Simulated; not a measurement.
CdSe:
Space group P6₃mc (No. 186); a = b = 4.347 Å, c = 14.181 Å, α = β = 90.00°, γ = 120.00°

```tsv
atom	site	symmetry	x	y	z
Cd	2a	3m.	0.0000	0.0000	0.0004
Cd	2b	3m.	0.3333	0.6667	0.2502
Se	2a	3m.	0.0000	0.0000	0.3126
Se	2b	3m.	0.3333	0.6667	0.0624
```

This is the HSE06-relaxed structure.

Q: All from the unnamed program at the HSE06 level (PAW), unless another level is named. Predict the Bader charges.

A: Cd +0.83, Se -0.83 e.

Space group P6_3mc. The cell is a constructed one: a structure type filled with these elements. Its sites differ from those of the usual phase in this space group: another stacking or structure type. The cell was relaxed with HSE06 under the symmetry of its start; its stability against distortions is not shown here.

Potentials: the later of the program's two PAW sets.
